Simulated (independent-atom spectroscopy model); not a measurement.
Line intensities are computed for a thin foil, without absorption or detector efficiency. Only a fixed set of main lines is modelled (Kα, Kβ; from Sc Lℓ, Lη, Lα, Lβ1-4,6,15, Lγ1-3; from Gd Mα and Mβ, which are rough), and Siegbahn partners within 80 eV are merged at their weighted mean. Lines under 0.5 % are left out. Conditions: 60 keV beam, spectrum up to 20 keV.

Question: Which composition gives this spectrum?

| energy (keV) | relative intensity |
| --- | --- |
| 0.743 | 7.4 |
| 0.760 | 1.9 |
| 0.851 | 100.0 |
| 0.868 | 27.5 |
| 0.940 | 5.3 |
| 3.690 | 32.1 |
| 4.013 | 4.0 |
| 7.472 | 80.4 |
| 8.265 | 10.9 |

In this model the signal per atom, relative to the largest, is 1.00 for the peak at 0.851, 0.964 for the peak at 3.690.

A. CaNi₃
B. Ca₂Ni
C. CaNi₂
D. CaNi₅

Answer: A. Assignments: 0.743 Ni Lℓ, 0.760 Ni Lη, 0.851 Ni Lα1,2, 0.868 Ni Lβ1, 0.940 Ni Lβ3,4, 3.690 Ca Kα1,2, 4.013 Ca Kβ1,3, 7.472 Ni Kα1,2, 8.265 Ni Kβ1,3. Intensity over signal per atom gives Ni 100.0/1.00 ≈ 100, Ca 32.1/0.964 ≈ 33, in the ratio 3 : 1.
